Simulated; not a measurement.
Question: SiC (rock salt, Fm-3m) is relaxed with DFT-PBE with PAW potentials. What lattice parameters of the conventional cell result?

Answer: a = 4.055 Å.

Question: Is it a metal or does it have a gap at this level?

Answer: No gap at this level.

This is a known high-pressure phase of the composition, computed here at zero pressure and temperature. The cell was relaxed with PBE under the symmetry of its start; whether a distortion lowers the energy is not shown. Its formation energy is positive at this level, so the cell may be metastable or incomplete.

Potentials: the later of the program's two PAW sets.
